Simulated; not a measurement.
Hf2C in space group P4/nmm (No. 129; Hf on 2a, Hf on 2c, C on 2c), PBEsol (plane waves, PAW), all energies at zero smearing, with the estimated change up to a 700 eV cutoff added, with one set of potentials and settings (totals compare only within such a set). Cell of 6 atoms (4 Hf, 2 C): -62888.015 eV.

```
element                reference phase  E (eV/atom)
-------  -----------------------------  -----------
Hf       P6_3/mmc, 2 atoms in the cell  -15598.8041
C        P6_3/mmc, 4 atoms in the cell    -246.6953
```

Formation energy per atom, worked out: (-62888.015 − 4×(-15598.8041) − 2×(-246.6953))/6 = 0.099 eV/atom (10 kJ per mol of atoms), at 0 K, without zero-point energy or fitted corrections.

The cell is a constructed one: a structure type filled with these elements; neither database checked (COD, Materials Project) lists it. Whether it is the stable phase at ambient conditions was not checked. The PBEsol relaxation kept the symmetry of its start; of distortions, only those at the zone centre were tested. The run is not spin-polarised. The references are the lowest solids computed at this level, not always the standard phases. Spin–orbit coupling is left out wherever it is not named.

Potentials: the earlier of the program's two PAW sets. The files were generated under PBE; for other functionals the program regenerates the frozen cores, and for LDA and PBEsol the local potential too.
